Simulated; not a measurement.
Input, command and steps of a relaxation.

```yaml
crystal:
  lattice:
    - [3.8484023875, 0.0, 0.0]
    - [0.0, 3.8484023875, 0.0]
    - [0.0, 0.0, 3.8484023875]
  atoms:
    - { symbol: Ti, position: [0.0, 0.5, 0.5] }
    - { symbol: Ti, position: [0.5, 0.0, 0.5] }
    - { symbol: Ti, position: [0.5, 0.5, 0.0] }
    - { symbol: Mo, position: [0.0, 0.0, 0.0] }
basis:
  ecutwfc: 420
kpoints:
  mp_grid: { grid: [4, 4, 4] }
hamiltonian:
  xc: pbe
scf:
  occupations: { method: gaussian, width: 0.1 }
  lower_state_search: "off"
output:
  forces: true
  stress: true
  eigenvalues: true
relax:
  adjacent_minimum: "off"
  f_tol: 0.04
  max_steps: 70
  cell: { stress_tol: 0.4 }
```

```bash
dft run input.yaml --threads 1 --pin off --max-ram 2560MiB --backend cpu --events-out ev --progress --plain --runs-dir out
```

The calculation used an electronic-structure code, DFT PBE, scalar-relativistic, plane waves, PAW.

Of 6 frames 5 are shown, positions in Å and forces in eV/Å; the SCF threshold varies from step to step. Steps run on the plane waves of an earlier cell, with a Pulay correction in the pressure. The basis is chosen afresh for the last frame, the zero of the energies, and at times for earlier ones too; energy and pressure step there, also at an unchanged geometry.

```xyz
4
Lattice="3.8484 0.0000 0.0000 0.0000 3.8484 0.0000 0.0000 0.0000 3.8484" Properties=species:S:1:pos:R:3:forces:R:3 pbc="T T T" step=1 free_energy_over_end_meV_per_atom=199.66 pressure_GPa=28.57
Ti    0.0000    1.9242    1.9242    0.0000    0.0000    0.0000
Ti    1.9242    0.0000    1.9242    0.0000    0.0000    0.0000
Ti    1.9242    1.9242    0.0000    0.0000    0.0000    0.0000
Mo    0.0000    0.0000    0.0000    0.0000    0.0000    0.0000
4
Lattice="4.0360 0.0000 0.0000 0.0000 4.0360 0.0000 0.0000 0.0000 4.0360" Properties=species:S:1:pos:R:3:forces:R:3 pbc="T T T" step=2 free_energy_over_end_meV_per_atom=3.12 pressure_GPa=2.55
Ti    0.0000    2.0180    2.0180    0.0000    0.0000    0.0000
Ti    2.0180    0.0000    2.0180    0.0000    0.0000    0.0000
Ti    2.0180    2.0180    0.0000    0.0000    0.0000    0.0000
Mo    0.0000    0.0000    0.0000    0.0000    0.0000    0.0000
4
Lattice="4.0565 0.0000 0.0000 0.0000 4.0565 0.0000 0.0000 0.0000 4.0565" Properties=species:S:1:pos:R:3:forces:R:3 pbc="T T T" step=3 free_energy_over_end_meV_per_atom=0.92 pressure_GPa=0.34
Ti    0.0000    2.0282    2.0282    0.0000    0.0000    0.0000
Ti    2.0282    0.0000    2.0282    0.0000    0.0000    0.0000
Ti    2.0282    2.0282    0.0000    0.0000    0.0000    0.0000
Mo    0.0000    0.0000    0.0000    0.0000    0.0000    0.0000
4
Lattice="4.0565 0.0000 0.0000 0.0000 4.0565 0.0000 0.0000 0.0000 4.0565" Properties=species:S:1:pos:R:3:forces:R:3 pbc="T T T" step=4 free_energy_over_end_meV_per_atom=0.07 pressure_GPa=0.46
Ti    0.0000    2.0282    2.0282    0.0000    0.0000    0.0000
Ti    2.0282    0.0000    2.0282    0.0000    0.0000    0.0000
Ti    2.0282    2.0282    0.0000    0.0000    0.0000    0.0000
Mo    0.0000    0.0000    0.0000    0.0000    0.0000    0.0000
4
Lattice="4.0608 0.0000 0.0000 0.0000 4.0608 0.0000 0.0000 0.0000 4.0608" Properties=species:S:1:pos:R:3:forces:R:3 pbc="T T T" step=6 free_energy_over_end_meV_per_atom=0.00 pressure_GPa=0.02
Ti    0.0000    2.0304    2.0304    0.0000    0.0000    0.0000
Ti    2.0304    0.0000    2.0304    0.0000    0.0000    0.0000
Ti    2.0304    2.0304    0.0000    0.0000    0.0000    0.0000
Mo    0.0000    0.0000    0.0000    0.0000    0.0000    0.0000
```

The start puts this composition into another compound's structure type, which needn't suit it. At the end the space group is Pm-3m (tolerance 0.05 Å).

Time: 14 s on 1 thread of Intel(R) Xeon(R) Processor @ 2.70GHz, on a shared host, peak memory 0.37 GiB.

The k mesh is coarse.